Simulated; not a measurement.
## ScCo: hydrostatic pressure series

Level of theory: DFT r2SCAN, scalar-relativistic, plane waves, PAW. Run with 500 eV cutoff, 14×14×14 k-mesh, Gaussian smearing of 0.10 eV, collinear spin.

Reference structure (relaxed):

```xyz
2
Lattice="3.1364 0.0000 0.0000 0.0000 3.1364 0.0000 0.0000 0.0000 3.1364" Properties=species:S:1:pos:R:3 pbc="T T T"
Sc    1.5682    1.5682    1.5682
Co    0.0000    0.0000    0.0000
```

Cell and atoms are relaxed at each pressure within the symmetry of the start, at zero temperature, so transitions that lower the symmetry aren't seen. The k-mesh given is that at zero pressure and may differ at others. a, b and c are the lengths of the cell vectors above.

With moments and this functional the run may sit in a state above the lowest one.

```tsv
P (GPa)	V (Å³/atom)	V/V0	a (Å)	b (Å)	c (Å)
-2	15.76	1.022	3.159	3.159	3.159
0	15.43	1.000	3.136	3.136	3.136
2	15.13	0.981	3.116	3.116	3.116
5	14.74	0.956	3.089	3.089	3.089
10	14.20	0.920	3.051	3.051	3.051
20	13.35	0.865	2.989	2.989	2.989
40	12.18	0.789	2.899	2.899	2.899
```

Problem. What bulk modulus and pressure derivative fit these points?

Solution. A third-order Birch–Murnaghan fit gives B0 = 100 GPa and B0' = 4.4.

Cost: 7 of the runs behind this (inputs of 2 atoms) took 62 s to 2 min of wall time each (median 77 s), on one thread of Arm Neoverse V1 or Intel Xeon at 2.7 GHz. Among them: r2SCAN cell relaxation, 2 min. The hosts were shared with other jobs. The program was a development build.
